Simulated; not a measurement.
Ga2S3:
```
CELL_PARAMETERS angstrom
      3.59308     0.00000     0.00000
     -1.79654     3.11170     0.00000
      0.00000     0.00000    38.00000
ATOMIC_POSITIONS crystal
  S  0.66667 0.33333 0.42245
  Ga 0.00000 0.00000 0.44978
  S  0.00000 0.00000 0.50732
  Ga 0.33333 0.66667 0.54790
  S  0.66667 0.33333 0.57755
```
The layer is periodic in x and y and isolated along z.

Relaxed with r²SCAN+D4. r²SCAN+D4 in a plane-wave PAW code gives a gap of 2.21 eV.

What gap does HSE06 give on the same cell (PAW)?

2.77 eV, 0.56 eV more. The hybrid was solved on a coarser mesh and at special points; its gap is the smallest among all of these.

| k | v1 r²SCAN+D4 | c1 r²SCAN+D4 | v1 HSE06 | c1 HSE06 |
|---|---|---|---|---|
| Γ | -0.21 | 2.31 | ___ | ___ |
| M | -0.29 | 2.21 | -0.31 | 2.77 |
| K | -0.41 | 2.88 | ___ | ___ |

Top valence (v1) and lowest conduction level (c1) in eV from each method's valence maximum (which need not be a listed point): supply the withheld HSE06 values.


- K, v1 HSE06: -0.47
- K, c1 HSE06: 3.47
- Γ, v1 HSE06: -0.22
- Γ, c1 HSE06: 2.80

Cost on shared cores: the r²SCAN+D4 run (SCF on a 12×12×1 mesh, then bands and DOS) about 8 core-minutes (a rough figure), the HSE06 run (SCF on 6×6×1, then a few points) about 14 core-minutes (a rough figure); the tasks are unlike.

Space group P3m1 (polar In2Se3 (zinc-blende-like)-type). The layer was typed in or built on a layer type; whether it exists free-standing was not checked. The cell was relaxed with r²SCAN+D4 under the symmetry of its start; its stability against distortions is not shown here. Scalar-relativistic: spin–orbit coupling is off unless named, which matters more the heavier the elements.

Potentials: the later of the program's two PAW sets.
